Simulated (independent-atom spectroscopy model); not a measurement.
Simulated: specular X-ray reflectivity by Parratt recursion with Névot-Croce roughness and Henke factors; no beam divergence or background; θ is the grazing angle of incidence, not 2θ. Photon energy 17479.3 eV (λ = 0.7093 Å).

**Question.** A film of Zr lies on SiC (density 3.21 g/cm³, roughness 0.29 nm). What thickness, density and surface roughness give this curve?

```csv
θ (°),log₁₀ R
0.06,-0.01
0.07,-0.01
0.08,-0.01
0.09,-0.01
0.1,-0.01
0.11,-0.01
0.12,-0.02
0.13,-0.02
0.14,-0.03
0.15,-0.08
0.16,-0.43
0.17,-1.23
0.18,-0.82
0.19,-1.61
0.2,-1.10
0.21,-1.72
0.22,-1.57
0.23,-1.50
0.24,-2.24
0.25,-1.79
0.26,-1.81
0.27,-2.52
0.28,-2.08
0.29,-2.02
0.3,-2.66
0.31,-2.42
0.32,-2.20
0.33,-2.66
0.34,-2.85
0.35,-2.42
0.36,-2.63
0.37,-3.27
0.38,-2.71
0.39,-2.66
0.4,-3.25
0.41,-3.15
0.42,-2.79
0.43,-3.07
0.44,-3.67
0.45,-3.07
0.46,-3.03
0.47,-3.62
0.48,-3.53
0.49,-3.14
0.5,-3.37
0.51,-4.08
0.52,-3.44
0.53,-3.32
0.54,-3.84
0.55,-4.00
0.56,-3.47
0.57,-3.60
0.58,-4.39
0.59,-3.86
0.6,-3.60
0.61,-3.98
0.62,-4.55
0.63,-3.83
0.64,-3.81
0.65,-4.48
```

**Answer.** The curve was made with thickness 54.3 nm, density 6.38 g/cm³ and roughness 0.52 nm. In a fit the fringe spacing fixes the thickness, the fringe contrast, and the critical angle where the film's is the higher one, the density, and the decay at high angle the roughness. Three successive clear minima on this grid, from 0.55° to 0.62°, give λ/(2Δsin θ) ≈ 58 nm without a refraction correction.
